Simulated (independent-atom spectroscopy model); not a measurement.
# AgBiI₄: electron backscattering and penetration

Material: AgBiI₄, density 5.412 g/cm³ (from a DFT-relaxed cell). Simulated by single-scattering Monte Carlo in a thick homogeneous target (6000 tracks per energy, so values carry statistical noise): Dirac partial-wave elastic cross sections of free atoms and continuous slowing down by the Joy-Luo formula, without straggling or secondary electrons. Tracks are followed down to 3 % of the beam energy or 100 eV, whichever is larger.

Input settings:

```yaml
task: "sem"
elements: ["Ag", "Bi", "I"]
counts: [1, 1, 4]
density: 5.412   # g/cm^3
beam_energy: [2, 3, 20]   # keV
tilt: 0   # deg
```

Beam tilt 0° from the normal.

| beam (keV) | backscatter coefficient | mean exit energy / beam energy | depth holding 99 % of tracks (nm) | median deposition depth (nm) | radius holding 90 % of exits (nm) |
| --- | --- | --- | --- | --- | --- |
| 2 | 0.40 | 0.73 | 66 | 18 | 27 |
| 3 | 0.40 | 0.73 | 110 | 31 | 49 |
| 20 | 0.42 | 0.75 | 1800 | 520 | 970 |

Run: 0.70 s of CPU time on 1 thread of Intel(R) Xeon(R) Processor @ 2.60GHz (shared host), peak memory 0.87 GiB.
